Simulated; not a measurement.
ZnS:
```cif
data_SZn
_chemical_formula_sum 'S1 Zn1'
_space_group_name_H-M_alt 'P 1'
_space_group_IT_number 1
_cell_length_a 3.57955
_cell_length_b 3.57955
_cell_length_c 3.57955
_cell_angle_alpha 60.000
_cell_angle_beta 60.000
_cell_angle_gamma 60.000
loop_
_space_group_symop_operation_xyz
  'x, y, z'
loop_
_atom_site_label
_atom_site_type_symbol
_atom_site_fract_x
_atom_site_fract_y
_atom_site_fract_z
_atom_site_occupancy
S1 S 0.00000 0.00000 0.00000 1
Zn1 Zn 0.50000 0.50000 0.50000 1
```

Relaxed with r²SCAN. Independent-particle spectrum: no excitons, no local fields, no scissors shift; 0.1 eV broadening; ε₁ of the summed bands alone.

Q: Tabulate the dielectric function from the unnamed program at the r²SCAN level (PAW).

A: 

| E (eV) | ε₁ xx | ε₂ xx |
|---|---|---|
| 0.0 | 8.68 | 0.00 |
| 0.5 | 8.75 | 0.00 |
| 1.0 | 8.99 | 0.00 |
| 1.5 | 9.44 | 0.00 |
| 2.0 | 10.22 | 0.00 |
| 2.5 | 11.73 | 0.00 |
| 3.0 | 14.33 | 2.67 |
| 3.5 | 14.88 | 5.26 |
| 4.0 | 15.66 | 8.71 |
| 4.5 | 14.53 | 14.40 |
| 5.0 | 9.31 | 20.96 |
| 5.5 | -6.55 | 15.75 |
| 6.0 | -2.02 | 10.05 |
| 6.5 | -2.63 | 8.48 |
| 7.0 | -2.71 | 6.87 |
| 7.5 | -2.52 | 5.25 |
| 8.0 | -1.14 | 3.63 |
| 8.5 | 1.26 | 7.04 |
| 9.0 | -2.13 | 5.67 |
| 9.5 | -3.05 | 4.17 |
| 10.0 | -1.85 | 3.14 |
| 10.5 | -2.08 | 3.02 |
| 11.0 | -1.94 | 2.65 |
| 11.5 | -1.82 | 2.27 |
| 12.0 | -1.68 | 1.83 |

Q: From ε at 4.7 eV (xx: 12.88 + 17.23i), find n, k, the normal reflectivity and the absorption coefficient.

A: n = 4.15, k = 2.078, R = 46 %, α = 2kE/ħc = 990000 cm⁻¹.

With all bands, ε∞ without local fields is 8.78.

Space group Fm-3m (rock salt). This is a known high-pressure phase of the composition, computed here at zero pressure and temperature. The cell was relaxed with r²SCAN under the symmetry of its start; whether a distortion lowers the energy is not shown.

Potentials: the later of the program's two PAW sets.
